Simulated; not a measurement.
The relaxed structure here is a generated cell of NiGe: the first start was made by a random draw of sites in a space group, and the end was not matched to a known phase here, so it may be hypothetical.

One stationary structure of NiGe. Level of theory: r2SCAN (plane waves to 500 eV, PAW, scalar-relativistic).

```
CELL_PARAMETERS angstrom
      2.93568     0.00000     0.00000
      0.00000     2.93568     0.00000
      0.00000     0.00000     2.93568
ATOMIC_POSITIONS crystal
  Ge 0.00000 0.00000 0.00000
  Ni 0.50000 0.50000 0.50000
```

### Question
Find the space group and the Wyckoff positions (tolerance 0.01 Å).

### Answer
Space group Pm-3m (No. 221); a = 2.9357 Å, b = 2.9357 Å, c = 2.9357 Å, α = 90.00°, β = 90.00°, γ = 90.00°

```
atom  site  symmetry       x       y       z
----  ----  --------  ------  ------  ------
Ge      1a      m-3m  0.0000  0.0000  0.0000
Ni      1b      m-3m  0.5000  0.5000  0.5000
```

This is the CsCl type.

### Question
Give the shortest distances between elements (the closest pairs, up to four, under 3.6 Å).

### Answer
Ge–Ni 2.54 Å; Ni–Ni 2.94 Å; Ge–Ge 2.94 Å.

```yaml
volume_per_atom: 12.65 Å³
band_gap: zero (metallic)
Density of states at the Fermi level: about 0.49 states/eV/atom (0.05 eV Fermi–Dirac broadening, 16×16×16 k-mesh)
magnetic_moment: zero (the starting moments vanished)
```

No spin polarisation in the result: the starting moments vanished. A magnetic state may lie lower.

The run could not lose the symmetry of its start, so the end can be a saddle point.
